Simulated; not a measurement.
Input file for the program:

Input:
```yaml
crystal:
  lattice:
    - [-3.7518810791, -0.0044713995, -11.1781226737]
    - [-2.6358945133, -7.4536003775, 0.0]
    - [-7.5179063323, 0.0, 0.0]
  atoms:
    - { symbol: Cs, position: [0.7322857814, 0.5426063723, 0.9086609699] }
    - { symbol: Cs, position: [0.2669730604, 0.5437912766, 0.640182623] }
    - { symbol: Hg, position: [0.0003088198, 0.0149951097, 0.9732889342] }
    - { symbol: Hg, position: [0.6166255137, 0.9149886509, 0.3226603852] }
    - { symbol: Hg, position: [0.3841107784, 0.9156459727, 0.9380437193] }
    - { symbol: I, position: [0.9996511604, 0.2895493619, 0.6391768081] }
    - { symbol: I, position: [0.9997738598, 0.6522196783, 0.0600743379] }
    - { symbol: I, position: [0.6106507839, 0.0497331514, 0.9160095521] }
    - { symbol: I, position: [0.3897417325, 0.0500232004, 0.525949911] }
    - { symbol: I, position: [0.6171898566, 0.547238679, 0.4670765101] }
    - { symbol: I, position: [0.3823083085, 0.5478084834, 0.0840678134] }
    - { symbol: I, position: [0.1902458477, 0.0980442374, 0.1239111246] }
    - { symbol: I, position: [0.810144497, 0.0973558259, 0.3149173112] }
kpoints:
  mp_grid: { grid: [3, 4, 4] }
hamiltonian:
  xc: r2scan
  pseudopotentials: { kind: paw }
scf:
  occupations: { method: gaussian, width: 0.01 }
relax:
  f_tol: 0.01
  max_steps: 60
  cell: { stress_tol: 0.004 }
output: { eigenvalues: true }
```

Output (shortened):

```
Pseudopotential: Cs, paw, valence charge 9
Pseudopotential: Hg, paw, valence charge 20
Pseudopotential: I, paw, valence charge 17
Functional definition: r2SCAN
Crystal: 13 atoms, lattice volume = 626.371 Å³
Basis set: ecut = 500 eV, 15897 PW (Γ), exchange–correlation on 360×240×240 points (64 copies of the dense FFT grid, shifted against one another)
Bands: 129, of which v1, the nominal top of the filled ones, is band 107 counted from 1 (106 counted from 0)
Symmetry: 1 space group operations
Space group: P1 (ITA 1), of the structure as read, at distance tolerance 8.6e-5 Å
k-points: 26 of 48 (time reversal used)
SCF 1 converged in 8 iterations: F = -113090.288130 eV  dr2 = 9.67e-9
relax step   1: F+E_penalty+E_count = -113090.28812987 eV  Δ(F+E_penalty+E_count) = +0.000e0 eV  max|allowed force component| = 7.307e-3 eV/Å  Δτ_max = 0.0000 Å  P =  0.000 GPa  Ω = 626.371 Å³  (8 SCF iters, dr2 threshold 1.00e-7 eV, accepted)
Crystal: 13 atoms, lattice volume = 626.423 Å³
Basis set: ecut = 500 eV, 15899 PW (Γ), exchange–correlation on 360×240×240 points (64 copies of the dense FFT grid, shifted against one another)
SCF 2 converged in 7 iterations: F = -113090.288172 eV  dr2 = 6.78e-11
relax step   2: F+E_penalty+E_count = -113090.28817236 eV  Δ(F+E_penalty+E_count) = -4.248e-5 eV  max|allowed force component| = 4.748e-3 eV/Å  Δτ_max = 0.0028 Å  P = +0.001 GPa  Ω = 626.423 Å³  energy of the carried Pulay correction = -6.182e-6 eV  (7 SCF …
Crystal: 13 atoms, lattice volume = 626.468 Å³
Basis set: ecut = 500 eV, 15889 PW (Γ), exchange–correlation on 360×240×240 points (64 copies of the dense FFT grid, shifted against one another)
SCF 3 converged in 8 iterations: F = -113090.288201 eV  dr2 = 2.59e-11
relax step   3: F+E_penalty+E_count = -113090.28820113 eV  Δ(F+E_penalty+E_count) = -2.878e-5 eV  max|allowed force component| = 2.403e-3 eV/Å  Δτ_max = 0.0029 Å  P = +0.001 GPa  Ω = 626.468 Å³  energy of the carried Pulay correction = -1.157e-5 eV  (8 SCF …
Crystal: 13 atoms, lattice volume = 626.545 Å³
Basis set: ecut = 500 eV, 15891 PW (Γ), exchange–correlation on 360×240×240 points (64 copies of the dense FFT grid, shifted against one another)
SCF 4 converged in 8 iterations: F = -113090.288208 eV  dr2 = 2.99e-11
relax step   4: F+E_penalty+E_count = -113090.28820797 eV  Δ(F+E_penalty+E_count) = -6.834e-6 eV  max|allowed force component| = 2.279e-3 eV/Å  Δτ_max = 0.0036 Å  P = +0.001 GPa  Ω = 626.545 Å³  energy of the carried Pulay correction = -2.088e-5 eV  (8 SCF …
Crystal: 13 atoms, lattice volume = 626.597 Å³
Basis set: ecut = 500 eV, 15893 PW (Γ), exchange–correlation on 360×240×240 points (64 copies of the dense FFT grid, shifted against one another)
SCF 5 converged in 9 iterations: F = -113090.288207 eV  dr2 = 6.57e-13
relax step   5: F+E_penalty+E_count = -113090.28820680 eV  Δ(F+E_penalty+E_count) = +1.165e-6 eV  max|allowed force component| = 1.412e-3 eV/Å  Δτ_max = 0.0015 Å  P = +0.000 GPa  Ω = 626.597 Å³  energy of the carried Pulay correction = -2.739e-5 eV  (9 SCF iters, accepted)
Crystal: 13 atoms, lattice volume = 626.657 Å³
SCF 6 converged in 10 iterations: F = -113090.288204 eV  dr2 = 9.45e-14
relax step   6: F+E_penalty+E_count = -113090.28820395 eV  Δ(F+E_penalty+E_count) = +2.849e-6 eV  max|allowed force component| = 5.309e-4 eV/Å  Δτ_max = 0.0023 Å  P =  0.000 GPa  Ω = 626.657 Å³  energy of the carried Pulay correction = -3.486e-5 eV  (10 SCF iters, accepted)
Crystal: 13 atoms, lattice volume = 626.657 Å³
SCF 7 converged in 8 iterations: F = -113090.288231 eV  dr2 = 3.22e-13
relax step   7: F+E_penalty+E_count = -113090.28823150 eV  Δ(F+E_penalty+E_count) = -2.755e-5 eV  max|allowed force component| = 5.298e-4 eV/Å  Δτ_max = 0.0000 Å  P =  0.000 GPa  Ω = 626.657 Å³  stress off target by 1.32e-3 GPa  SCF on the basis re-selected …
SCF converged after 8 iterations
Stability not checked: this state was not tested for a lower state beside it, because too few of the mixer's solves of this state at the end of the SCF gave a …
Free energy (F): -113090.288231 eV
Harris-Foulkes:  -113090.288231 eV  (|F-HF|=0.00e0)
Internal energy: -113090.288231 eV  (E = F + TS)
E sigma→0 (E₀):  -113090.288231 eV
Fermi energy:    4.327211 eV
--- Per-component energies (eV) ---
  E_band       = -5317.168980
  E_kinetic    = 3597.416799
  E_local      = -33315.349871  (includes V_loc(G=0)·N_el)
  E_nonlocal   = -440.888209
  E_hartree    = 15898.002294
  E_xc         = -1911.265680
  E_vxc        = -2255.469219  (∫ρ·V_xc dr)
  E_paw        = -78810.430934  (= ΣΔE_a)
  E_vpaw       = -4838.792460  (= ΣTr[D̂ρ^β])
  E_aug_tail   = 0.000908  (compensation charges beyond the density's cutoff)
  E_vtau       = 139.908475  (kinetic-family band-sum trace: ∫τ·v_τ [+ j·A + Jᵃ·Aᵃ] dr)
  E_ewald      = -18108.010937
  E_core_change = 0.237399  (= ΣΔE_core)
  E_smearing   =  0.000000  (= −TS)
  E_closure    = 0.000000  (closes the sum)
  Σ components = -113090.288231   (vs F -113090.288231, Δ=0.00e0)
--- Forces (eV/Å), atoms counted from 1 ---
  atom   1  Cs    -0.00020225     0.00003842     0.00013015
  atom   2  Cs    -0.00014557     0.00038364    -0.00040257
  atom   3  Hg     0.00010520     0.00000667     0.00021046
  atom   4  Hg     0.00006477    -0.00005178     0.00038535
  atom   5  Hg    -0.00047608    -0.00007522     0.00049866
  atom   6  I     -0.00007863    -0.00000121     0.00003063
  atom   7  I      0.00051706    -0.00048303    -0.00019931
  atom   8  I     -0.00021133    -0.00011412    -0.00018124
  atom   9  I      0.00030027     0.00000133     0.00009047
  atom  10  I      0.00005781     0.00013409     0.00008131
  atom  11  I     -0.00003834    -0.00008905    -0.00013802
  atom  12  I      0.00008091     0.00021232    -0.00052981
  atom  13  I      0.00002597     0.00003846     0.00002333
  max |Σ_I F_I| component: 6.01e-7 eV/Å
--- Stress (GPa, compression-positive) ---
        0.000427       0.000226       0.000435
        0.000226      -0.001288      -0.000035
        0.000435      -0.000035       0.000122
  P = ⅓ Tr σ = -0.0002 GPa (-0.002 kbar)
--- Band table (eV; the first three rows and the last of 26) ---
  k-point 0: bands = ["-112.7955", "-112.7952", "-112.6700", "-60.6750", "-60.6745", "-60.6551", "-60.6549", "-60.6512", "-60.6510", "-60.5757", "-60.5117", "-60.5097", "-41.6089", "-41.6087", "-41.6085", "-41.6082", "-41.5302", "-41.5298", "-41.5106", …
  k-point 1: bands = ["-112.7955", "-112.7952", "-112.6700", "-60.6750", "-60.6745", "-60.6551", "-60.6549", "-60.6512", "-60.6510", "-60.5757", "-60.5117", "-60.5097", "-41.6089", "-41.6087", "-41.6085", "-41.6082", "-41.5302", "-41.5298", "-41.5106", …
  k-point 2: bands = ["-112.7955", "-112.7952", "-112.6700", "-60.6750", "-60.6745", "-60.6551", "-60.6549", "-60.6512", "-60.6510", "-60.5757", "-60.5117", "-60.5097", "-41.6089", "-41.6087", "-41.6085", "-41.6082", "-41.5302", "-41.5298", "-41.5106", …
  k-point 25: bands = ["-112.7955", "-112.7952", "-112.6700", "-60.6750", "-60.6745", "-60.6551", "-60.6549", "-60.6512", "-60.6510", "-60.5757", "-60.5117", "-60.5097", "-41.6089", "-41.6087", "-41.6085", "-41.6082", "-41.5302", "-41.5298", "-41.5106", …
--- Relaxed structure (6 steps of the walk, 6 accepted, 1 SCFs on fresh bases) ---
  F+E_penalty+E_count = -113090.28823150 eV   max|allowed force component| = 5.298e-4 eV/Å   (the final SCF, on the basis selected at the relaxed cell)
  cell:  # Å, volume = 626.6566 Å³
    - [-3.75330689678852, -0.00531014698888228, -11.170768889237502]
    - [-2.6399451898038406, -7.466454440789183, 0.0004692325102965047]
    - [-7.515631380208928, -0.004890138782222316, -0.0017205615229762923]
  atoms:
    - { symbol: Cs, position: [0.732599420442831, 0.5428746207192816, 0.908583937440977] }
    - { symbol: Cs, position: [0.2671360887920723, 0.5434300853880935, 0.6409756712085601] }
    - { symbol: Hg, position: [6.50486819106162e-5, 0.014825405421865064, 0.9724804874107439] }
    - { symbol: Hg, position: [0.616272728439544, 0.9150167033517751, 0.3224807553867452] }
    - { symbol: Hg, position: [0.3839503775839872, 0.9151506138638998, 0.9383999528342825] }
    - { symbol: I, position: [0.9999685925270383, 0.28969141923407815, 0.6386492572581528] }
    - { symbol: I, position: [0.9998826997056488, 0.652694978811848, 0.06098595272063484] }
    - { symbol: I, position: [0.6108946535425367, 0.04936687257056851, 0.9154947818713006] }
    - { symbol: I, position: [0.38931799674302864, 0.04966130042228668, 0.5261442043734968] }
    - { symbol: I, position: [0.6173203551451969, 0.5477522627848551, 0.4673261467763797] }
    - { symbol: I, position: [0.3824620302815677, 0.5478678742787378, 0.08459587204250565] }
    - { symbol: I, position: [0.19034746237359898, 0.09787925318601493, 0.12371419677179993] }
    - { symbol: I, position: [0.8097925458410379, 0.09778860986669465, 0.31418878390442007] }
```

Cost: about 60 core-minutes (a rough figure) on shared cores.

The structure is close to space group Cm, but slightly off it, so that the run found P1 and used no symmetry but time reversal. The first step of the workflow began from a Materials Project structure, measured or hypothetical; the Crystallography Open Database files this formula in space group No. 8, but the cells were not matched. Whether it is the stable phase at ambient conditions was not checked. Cell and atoms were relaxed with r²SCAN with no mirror plane imposed; stability against distortions is not shown here. Spin–orbit coupling is left out wherever it is not named.

Potentials: the later of the program's two PAW sets.

The program is a plane-wave DFT code.
